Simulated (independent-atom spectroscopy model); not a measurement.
Calculated for a thin film: kinematic factor at the mean atomic weight, Rutherford cross section in the laboratory frame with L'Ecuyer screening, area = atoms × cross section. Energy loss, isotope splitting and nuclear resonances are left out, resolution is ideal, and atoms about as light as the ion give no peak. Conditions: 2 MeV ⁷Li ions, scattering angle 160°.

Question: Which composition gives this spectrum?

```
energy (keV)  relative intensity
         321                 2.6
         989                13.8
        1590               100.0
```

In this model the signal per atom, relative to the largest, is 0.0174 for the peak at 321, 0.138 for the peak at 989, 1.00 for the peak at 1590.

A. KSnO₂
B. K₂SnO₃
C. K₂SnO₂
D. K₂Sn₂O₃

Answer: D. Assignments: 321 O, 989 K, 1590 Sn. Intensity over signal per atom gives O 2.6/0.0174 ≈ 150, K 13.8/0.138 ≈ 100, Sn 100.0/1.00 ≈ 100, in the ratio 3 : 2 : 2.
